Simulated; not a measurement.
HfO2:
```
HfO2
1.0
    5.18134     0.00000     0.00000
    0.00000     4.97573     0.00000
    0.00000     0.00000     4.99604
Hf O
4 8
Direct
  0.03292   0.26805   0.24318
  0.96708   0.73195   0.74318
  0.46708   0.26805   0.74318
  0.53292   0.73195   0.24318
  0.36896   0.07309   0.37887
  0.63104   0.92691   0.87887
  0.13104   0.07309   0.87887
  0.86896   0.92691   0.37887
  0.73549   0.45853   0.49095
  0.26451   0.54147   0.99095
  0.76451   0.45853   0.99095
  0.23549   0.54147   0.49095
```

Cartesian axes are those of the cell as given.

### Question
Give the high-frequency dielectric tensor and the Born effective charge tensors of the independent atoms from DFPT, the unnamed program at the LDA level (PAW).

### Answer

ε∞:
```
5.08  0.00  0.00
0.00  5.32  0.00
0.00  0.00  5.06
```
Z* of atom 1 (Hf), rows: field, columns: displacement, in e:
```
 5.21  -0.01  -0.04
-0.37   5.51  -0.14
 0.04  -0.22   4.99
```
Z* of atom 5 (O), rows: field, columns: displacement, in e:
```
-2.51   0.98  -0.32
 0.77  -2.97  -0.70
-0.32  -0.64  -2.48
```
Z* of atom 9 (O), rows: field, columns: displacement, in e:
```
-2.70  -0.14   0.26
-0.07  -2.54   0.18
 0.30   0.12  -2.51
```

Space group Pca2_1. The LDA relaxation kept the symmetry of its start; phonons on a q-mesh show no instability. No spin polarisation was allowed. Spin–orbit coupling is left out wherever it is not named.

Potentials: the later of the program's two PAW sets.
